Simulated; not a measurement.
A starting guess for Na:

```
CELL_PARAMETERS angstrom
     -2.11500     2.11500     2.11500
      2.11500    -2.11500     2.11500
      2.11500     2.11500    -2.11500
ATOMIC_POSITIONS crystal
  Na 0.00000 0.00000 0.00000
```

Task: What pressure does plane-wave PAW LDA find here?

Result: -0.9 GPa.

Task: Cell and atoms are relaxed under the start's symmetry. What changes?

Result: The volume shrinks by 11.8 % and the energy changes by -15 meV/atom; space group Im-3m. Structure at the end of this first relaxation, on a coarse k-mesh:
```
CELL_PARAMETERS angstrom
     -2.02804     2.02804     2.02804
      2.02804    -2.02804     2.02804
      2.02804     2.02804    -2.02804
ATOMIC_POSITIONS crystal
  Na 0.00000 0.00000 0.00000
```

Symmetry was held in the LDA relaxation.

Potentials: the earlier of the program's two PAW sets. The files were generated under PBE; for other functionals the program regenerates the frozen cores, and for LDA and PBEsol the local potential too.
